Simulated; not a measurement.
**TlAu₃: distorted cells**

Computed with DFT PBE, scalar-relativistic, plane waves, PAW.

Plane waves to 420 eV, a k mesh through Γ of 9×9×9 on the computed 4-atom cell and Gaussian smearing (0.10 eV); no spin polarisation.

Reference cell:

```
CELL_PARAMETERS angstrom
4.32607 0.00000 0.00000
0.00000 4.32607 0.00000
0.00000 0.00000 4.32607
ATOMIC_POSITIONS crystal
Tl 0.00000 0.00000 0.00000
Au 0.00000 0.50000 0.50000
Au 0.50000 0.00000 0.50000
Au 0.50000 0.50000 0.00000
```

Each variant moves atoms of this cell by the vectors given, if any (Å), and then applies a symmetric strain (tensor components, Cartesian axes). The reference cell isn't relaxed at this level. Energies are per atom at zero smearing, counted from the lowest variant. Pressure is positive in compression.

1. strain (xx yy zz yz xz xy, %) -0.69 -0.69 -0.69 -6.00 6.00 -6.00
2. strain (xx yy zz yz xz xy, %) 3.08 3.08 3.08 1.00 1.00 1.00
3. strain (xx yy zz yz xz xy, %) 1.38 1.38 1.38 -6.00 6.00 6.00; moves: Tl1 (0.005, -0.005, -0.005); Au2 (-0.018, 0.074, -0.086); Au3 (0.086, 0.018, 0.074); Au4 (-0.074, -0.086, 0.018)
4. strain (xx yy zz yz xz xy, %) 2.48 2.48 2.48 1.00 1.00 1.00; moves: Tl1 (0.006, 0.006, 0.006); Au2 (0.028, 0.024, -0.058); Au3 (-0.058, 0.028, 0.024); Au4 (0.024, -0.058, 0.028)

| variant | ΔE (meV/atom) | P (GPa) | largest force (eV/Å) | space group |
| --- | --- | --- | --- | --- |
| 1 | 0.0 | 5.63 | 0.00 | R-3m |
| 2 | 49.9 | -6.69 | 0.00 | R-3m |
| 3 | 19.2 | -0.21 | 0.39 | R3 |
| 4 | 36.2 | -5.65 | 0.13 | R3 |

Spin–orbit coupling is left out, which can shift energies with elements as heavy as these.

Run times: 4 timed runs behind this (PBE single point; inputs of 4 atoms) took 16 to 55 s of wall time each, on one thread (processor not recorded). Launch command: `dft run input.yaml --threads 1 --pin off --max-ram 1331MiB --backend cpu --events-out ev --progress --plain --runs-dir out`. The program was a development build.
